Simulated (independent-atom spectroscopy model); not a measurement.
# Photoelectron survey of CsBrF₆

Material: CsBrF₆, density 3.881 g/cm³ (from a cell in the Crystallography Open Database). Peak areas are calculated for a homogeneous solid (computed cross sections, dipole angular factors, TPP-2M paths, tabulated binding energies of the elements, no chemical shifts). The TPP-2M gap parameter is set to 0, which shortens the paths if the solid is an insulator. Listed are full shells bound by more than 14 eV, with kinetic energy above 150 eV and area above 1 % of the strongest (a doublet is listed only if both partners pass the cuts on binding and kinetic energy, and then whole if its stronger partner passes 1 %); Auger lines and the 2s levels of N, O and F are left out, and shallow levels are bands in real solids.

Conditions: photon energy 1486.7 eV, 90° between source and analyser.

| binding energy (eV) | assignment | relative intensity |
| --- | --- | --- |
| 22.7 | Cs 5s | 1.1 |
| 27.0 | Br 4s | 1.1 |
| 69.0 | Br 3d5/2 | 8.3 |
| 70.0 | Br 3d3/2 | 5.7 |
| 77.5 | Cs 4d5/2 | 16.0 |
| 79.8 | Cs 4d3/2 | 11.1 |
| 161.3 | Cs 4p3/2 | 13.4 |
| 172.4 | Cs 4p1/2 | 6.6 |
| 182.0 | Br 3p3/2 | 16.9 |
| 189.0 | Br 3p1/2 | 8.7 |
| 232.3 | Cs 4s | 5.7 |
| 257.0 | Br 3s | 8.1 |
| 685.4 | F 1s | 100.0 |
| 726.6 | Cs 3d5/2 | 73.0 |
| 740.5 | Cs 3d3/2 | 49.7 |
| 1003.0 | Cs 3p3/2 | 27.5 |
| 1071.0 | Cs 3p1/2 | 11.5 |
| 1211.0 | Cs 3s | 6.9 |

Question: How do the shares of the listed intensity compare with the atomic fractions?

Answer: Cs: 59.9 % of the intensity, 12.5 % of the atoms; F: 26.9 % of the intensity, 75.0 % of the atoms; Br: 13.1 % of the intensity, 12.5 % of the atoms. Subshell cross sections and mean free paths differ from peak to peak.
